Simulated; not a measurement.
An input:

Input:
```yaml
crystal:
  lattice:
    - [1.5443, -6.7295, 0.0]
    - [1.5443, 6.7295, 0.0]
    - [0.0, 0.0, 2.9833]
  atoms:
    - { symbol: Si, position: [0.69871, 0.30129, 0.25] }
    - { symbol: Si, position: [0.30129, 0.69871, 0.75] }
    - { symbol: B, position: [0.46636, 0.53364, 0.75] }
    - { symbol: B, position: [0.53364, 0.46636, 0.25] }
    - { symbol: Nb, position: [0.08953, 0.91047, 0.75] }
    - { symbol: Nb, position: [0.91047, 0.08953, 0.25] }
kpoints:
  mp_grid: { grid: [8, 8, 8] }
basis: { xc_grid: 2 }
hamiltonian:
  xc: pbe
  pseudopotentials: { kind: paw }
scf:
  occupations: { method: gaussian, width: 0.05 }
relax:
  f_tol: 0.02
  max_steps: 150
  cell: {}
output: { eigenvalues: true }
```

Task: How many symmetry operations and irreducible k-points will the run report?

Result: 8 operations, 105 of 512 k-points.

Task: With a cutoff of 420 eV, how many plane waves at Γ?

Result: 1219.

It took about 70 core-seconds (a rough figure) on shared server cores.

Space group Cmcm. The start of the workflow was typed in or built on a structure type; neither database checked (COD, Materials Project) lists it. Whether it is the stable phase at ambient conditions was not checked. The PBE relaxation kept the symmetry of its start; its stability against distortions is not shown here. No spin polarisation was allowed.

Potentials: the later of the program's two PAW sets.

The program is a plane-wave DFT code.
